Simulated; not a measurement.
AlPt:
```yaml
crystal:
  lattice:
    - [4.86790, 0.00000, 0.00000]
    - [0.00000, 4.86790, 0.00000]
    - [0.00000, 0.00000, 4.86790]
  atoms:
    - { symbol: Al, position: [0.84419, 0.84419, 0.84419] }
    - { symbol: Al, position: [0.65581, 0.15581, 0.34419] }
    - { symbol: Al, position: [0.34419, 0.65581, 0.15581] }
    - { symbol: Al, position: [0.15581, 0.34419, 0.65581] }
    - { symbol: Pt, position: [0.15406, 0.15406, 0.15406] }
    - { symbol: Pt, position: [0.34594, 0.84594, 0.65406] }
    - { symbol: Pt, position: [0.65406, 0.34594, 0.84594] }
    - { symbol: Pt, position: [0.84594, 0.65406, 0.34594] }
```

Relaxed with PBEsol. Special points in fractions of this cell's reciprocal vectors: Γ (0.000, 0.000, 0.000); X (0.000, 0.500, 0.000); M (0.500, 0.500, 0.000); R (0.500, 0.500, 0.500); X1 (0.500, 0.000, 0.000).

**Question.** List the band energies nearest the Fermi level at these points for PBEsol with spin–orbit coupling (plane waves, PAW).

**Answer.** In eV from the Fermi level; about four levels below and three above (degenerate sets whole), none deeper than 8.9 eV; points with the same levels are listed once.

```json
[
 {"k": "Γ", "below": "-0.13 -0.13 -0.13 -0.13", "above": "4.10 4.10 4.10 4.10"},
 {"k": "X", "below": "-0.87 -0.87 -0.56 -0.56", "above": "1.17 1.17 1.30 1.30"},
 {"k": "M", "below": "-2.06 -2.06 -2.06 -2.06", "above": "0.26 0.26 0.26 0.26"},
 {"k": "R", "below": "-0.68 -0.68 -0.68 -0.68 -0.68 -0.68", "above": "6.21 6.21 6.50 6.50 6.50 6.50 6.50 6.50"}
]
```

Space group P2_13. The workflow started from a Materials Project entry (that database holds measured and hypothetical structures alike); the Crystallography Open Database copy checked does not list it. This is the ordered, chiral FeSi-type (B20) structure, in which AlPt is known to crystallise. Whether it is the stable phase at ambient conditions was not checked. The PBEsol relaxation kept the symmetry of its start; its stability against distortions is not shown here. The run is not spin-polarised.

Potentials: the earlier of the program's two PAW sets. The files were generated under PBE; for other functionals the program regenerates the frozen cores, and for LDA and PBEsol the local potential too.
